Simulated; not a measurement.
## From formation energies to a reaction energy: La2SbAs3

These are results of an electronic-structure code, DFT PBE, scalar-relativistic, plane waves, PAW, not measurements. All cells share a 420 eV cutoff and Γ-centred k meshes spaced at most about 0.3 Å⁻¹ (about 0.25 or finer for metals, 2π included). No spin polarisation.

Energies over the elements count from the elements' standard structures at the same level, with no fitted energy shifts.

These are static total energies at zero pressure. These runs have no spin–orbit coupling, which can matter for Sb. The reference form of As is held partly by dispersion forces, which this level lacks.

A trial structure of La2SbAs3 (reached from: Hf2Al3Ag type (R-3m); relaxed: space group R-3m (No. 166), a = 5.838 Å, c = 15.237 Å) has a formation energy of -0.517 eV/atom. At its composition the lowest mixture among the elements and 7 reference phases computed alike (others may be missing) consists of these:

```json
{"phase": "Sb (solid)", "source": "element", "ΔE_f (eV/atom)": "-0.002"}
{"phase": "LaAs2 (P2_1/c)", "source": "Materials Project", "ΔE_f (eV/atom)": "-1.059"}
{"phase": "LaAs (Fm-3m)", "source": "Materials Project", "ΔE_f (eV/atom)": "-1.566"}
```

The lowest database cell of Sb (-0.002) lies slightly below the reference, hence the non-zero entry.

**Question.** Write the balanced decomposition and find its energy per atom, per formula unit and per mole of formula units.

**Answer.** Balancing La, Sb and As gives La2SbAs3 → Sb + LaAs2 + LaAs. The left side holds 6 atoms, and the products take 1/6 (Sb), 3/6 (LaAs2) and 2/6 (LaAs) of them. The mixture therefore lies at 1/6 × (-0.002) + 3/6 × (-1.059) + 2/6 × (-1.566) = -1.052 eV/atom. The reaction energy is -1.052 − (-0.517) = -0.535 eV/atom. Times 6 atoms that is -3.210 eV per La2SbAs3, and times 96.485 it is -310 kJ per mole of La2SbAs3. Decomposition is downhill, so the trial structure is unstable against this mixture.
